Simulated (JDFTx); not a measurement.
An input for a modified build of JDFTx (InPt3(100), soft-sphere model, water, 2 M KF; bohr, hartree) and the course of its log:

```
lattice \
  7.5940723017 0.0000000000 0.0000000000 \
  0.0000000000 7.5940723017 0.0000000000 \
  0.0000000000 0.0000000000 37.7945224925
coords-type Lattice
ion In 0.0000000000 0.0000000000 -0.1096112564 0
ion In 0.0000000000 0.0000000000 0.1096112564 0
ion Pt 0.5000000000 0.5000000000 -0.0953642705 0
ion Pt 0.0000000000 0.5000000000 0.0000000000 0
ion Pt 0.5000000000 0.0000000000 0.0000000000 0
ion Pt 0.5000000000 0.5000000000 0.0953642705 0
ion-species pseudo/in_pbe_v1.4.upf
ion-species pseudo/pt_pbe_v1.4.upf
elec-cutoff 20 100
elec-ex-corr gga-PBE
coulomb-interaction Slab 001
coulomb-truncation-embed 0 0 0
kpoint-folding 6 6 1
elec-smearing Fermi 0.01
elec-n-bands 58
target-mu -0.069456
electronic-scf nIterations 100 energyDiffThreshold 1e-07
fluid LinearPCM
pcm-variant SoftSphere
fluid-solvent H2O
fluid-cation K+ 2
fluid-anion F- 2
fluid-minimize nIterations 400 knormThreshold 1e-12
wavefunction read f2.wfns
elec-initial-eigenvals f2.eigenvals
elec-initial-fillings read f2.fillings
fluid-initial-state f2.fluidState
dump-name f2_u0.$VAR
dump End State Ecomponents EigStats BandEigs Forces ElecDensity IonicPositions Fillings Kpoints Dtot FluidDebug BoundCharge FluidDensity
```

```
[one cycle in 5 is shown, and the last three; fluid-solver lines are left out]
	FillingsUpdate:  mu: -0.069456000  nElectrons: 92.534463
SCF: Cycle:  0   G: -466.766041439996684   dG: +2.804e-01   |Residual|: 1.479e-01   |deigs|: 4.097e-06
	FillingsUpdate:  mu: -0.069456000  nElectrons: 90.769189
SCF: Cycle:  5   G: -467.053106131124991   dG: +1.658e-04   |Residual|: 1.796e-02   |deigs|: 1.861e-03
	FillingsUpdate:  mu: -0.069456000  nElectrons: 90.922212
SCF: Cycle: 10   G: -467.057228943685857   dG: -8.897e-04   |Residual|: 4.121e-03   |deigs|: 1.983e-03
	FillingsUpdate:  mu: -0.069456000  nElectrons: 91.295264
SCF: Cycle: 15   G: -467.058181514800935   dG: -1.349e-04   |Residual|: 9.120e-04   |deigs|: 1.711e-03
	FillingsUpdate:  mu: -0.069456000  nElectrons: 91.177169
SCF: Cycle: 20   G: -467.058045872056255   dG: +9.542e-05   |Residual|: 5.809e-04   |deigs|: 1.170e-03
	FillingsUpdate:  mu: -0.069456000  nElectrons: 91.007983
SCF: Cycle: 25   G: -467.057605235373558   dG: -6.947e-05   |Residual|: 1.353e-03   |deigs|: 4.970e-04
	FillingsUpdate:  mu: -0.069456000  nElectrons: 91.244222
SCF: Cycle: 30   G: -467.058135602279492   dG: +2.721e-05   |Residual|: 7.066e-04   |deigs|: 2.651e-04
	FillingsUpdate:  mu: -0.069456000  nElectrons: 90.990925
SCF: Cycle: 35   G: -467.057524621945674   dG: +5.766e-05   |Residual|: 1.663e-03   |deigs|: 3.888e-04
	FillingsUpdate:  mu: -0.069456000  nElectrons: 91.106329
SCF: Cycle: 40   G: -467.057957211257417   dG: -9.275e-05   |Residual|: 6.966e-04   |deigs|: 1.857e-03
	FillingsUpdate:  mu: -0.069456000  nElectrons: 91.041731
SCF: Cycle: 45   G: -467.057773025054075   dG: +2.017e-06   |Residual|: 1.029e-03   |deigs|: 7.746e-05
	FillingsUpdate:  mu: -0.069456000  nElectrons: 91.075385
SCF: Cycle: 50   G: -467.057898489464037   dG: +7.298e-05   |Residual|: 1.078e-03   |deigs|: 9.835e-04
	FillingsUpdate:  mu: -0.069456000  nElectrons: 91.342303
SCF: Cycle: 55   G: -467.058344945915337   dG: +3.661e-06   |Residual|: 1.180e-03   |deigs|: 6.831e-05
	FillingsUpdate:  mu: -0.069456000  nElectrons: 91.225260
SCF: Cycle: 60   G: -467.058122000599894   dG: +1.325e-04   |Residual|: 6.089e-04   |deigs|: 1.254e-03
	FillingsUpdate:  mu: -0.069456000  nElectrons: 90.998026
SCF: Cycle: 65   G: -467.057562216980330   dG: +5.806e-05   |Residual|: 1.469e-03   |deigs|: 4.226e-04
	FillingsUpdate:  mu: -0.069456000  nElectrons: 91.114976
SCF: Cycle: 70   G: -467.057972192570219   dG: +7.875e-05   |Residual|: 5.732e-04   |deigs|: 1.249e-03
	FillingsUpdate:  mu: -0.069456000  nElectrons: 91.141757
SCF: Cycle: 75   G: -467.058010248108133   dG: +6.123e-05   |Residual|: 4.854e-04   |deigs|: 9.418e-04
	FillingsUpdate:  mu: -0.069456000  nElectrons: 91.151117
SCF: Cycle: 80   G: -467.058022498065498   dG: +6.344e-05   |Residual|: 4.860e-04   |deigs|: 9.480e-04
	FillingsUpdate:  mu: -0.069456000  nElectrons: 91.125420
SCF: Cycle: 85   G: -467.057988182617009   dG: +2.398e-05   |Residual|: 5.325e-04   |deigs|: 3.915e-04
	FillingsUpdate:  mu: -0.069456000  nElectrons: 91.184762
SCF: Cycle: 90   G: -467.058065278769050   dG: +1.358e-05   |Residual|: 5.134e-04   |deigs|: 1.914e-04
	FillingsUpdate:  mu: -0.069456000  nElectrons: 91.128025
SCF: Cycle: 95   G: -467.057992608842312   dG: -3.923e-05   |Residual|: 5.120e-04   |deigs|: 6.470e-04
	FillingsUpdate:  mu: -0.069456000  nElectrons: 91.185080
SCF: Cycle: 97   G: -467.058065755066991   dG: -5.424e-05   |Residual|: 5.151e-04   |deigs|: 8.722e-04
	FillingsUpdate:  mu: -0.069456000  nElectrons: 91.158809
SCF: Cycle: 98   G: -467.058033024856911   dG: +3.273e-05   |Residual|: 5.067e-04   |deigs|: 4.945e-04
	FillingsUpdate:  mu: -0.069456000  nElectrons: 91.172285
SCF: Cycle: 99   G: -467.058049954412809   dG: -1.693e-05   |Residual|: 5.073e-04   |deigs|: 2.643e-04
SCF: None of the convergence criteria satisfied after 100 iterations.
IonicMinimize: Iter:   0  G: -467.058049954412809  |grad|_K:  0.000e+00
IonicMinimize: Converged (|grad|_K<1.000000e-04).
```

This run gave no converged result. The electronic loop ended without meeting its threshold, so the last energy, electron count and forces aren't results.
